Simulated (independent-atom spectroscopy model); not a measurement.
**Microprobe k-ratios of La₂NiO₄**

Material: La₂NiO₄, density 6.981 g/cm³ (from a cell in the Crystallography Open Database). k-ratios are calculated against notional pure-element standards by Monte Carlo with 8000 tracks; absorption is included, secondary fluorescence is not, and H to Be give no line. Absorption of lines under 1 keV comes from tables that are poor there, so their k-ratios are uncertain by tens of per cent; lines near an edge of the matrix are ill-defined too.

Input settings:

```yaml
task: "epma"
elements: ["La", "Ni", "O"]
counts: [2, 1, 4]
density: 6.981   # g/cm^3
beam_energy: 20.0   # keV
take_off_angle: 52.5   # deg
```

Beam 20 keV at normal incidence, take-off angle 52.5°.

| line | mass share (%) | k-ratio | k / mass fraction | escaping fraction | mean depth (nm) |
| --- | --- | --- | --- | --- | --- |
| La Lα | 69.4 | 0.630 | 0.91 | 0.92 | 350 |
| Ni Kα | 14.7 | 0.149 | 1.02 | 0.92 | 310 |
| O Kα | 16.0 | 0.107 | 0.67 | 0.31 | 440 |

Run: 1.2 s of CPU time on 1 thread of Intel(R) Xeon(R) Processor @ 2.60GHz (shared host), peak memory 0.87 GiB. The time includes the standards where they had not yet been cached.
